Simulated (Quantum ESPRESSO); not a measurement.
Electric field gradients in SiF$_{4}$

```
CELL_PARAMETERS angstrom
     -2.64129     2.64129     2.64129
      2.64129    -2.64129     2.64129
      2.64129     2.64129    -2.64129
ATOMIC_POSITIONS crystal
  Si 0.00000 0.00000 0.00000
  F  0.00000 0.65750 0.00000
  F  0.34250 0.34250 0.34250
  F  0.65750 0.00000 0.00000
  F  0.00000 0.00000 0.65750
```
The geometry is a computed Materials Project entry, not a measured one. It is SiF4 in I-43m; whether this form has been observed was not checked. Stability against distortions was not tested.

Principal values are ordered |Vxx| ≤ |Vyy| ≤ |Vzz|, η = (Vxx − Vyy)/Vzz, and C_Q = eQVzz/h is given by its size. Cores are frozen. Against all-electron runs on small test molecules, this scheme's |Vzz| missed by −6 to +4 % (−29 % in KF) on F. The structure is static (0 K, no zero-point motion).

Q: What do the calculations give at each independent site (field gradients by the PAW reconstruction of the field gradient on a scalar-relativistic PBE ground state (a modified build of Quantum ESPRESSO, JTH datasets), 22.5 Ha, k-mesh 6×6×6 through Γ)?

A: 
| site | site symmetry | Vzz (a.u.) | η_Q | ∣C_Q∣ (MHz) |
|---|---|---|---|---|
| Si (atom 1) | -43m | 0 | – | – |
| F (atoms 2, 3, 4, 5) | 3m | 1.259 | 0.00 | – |
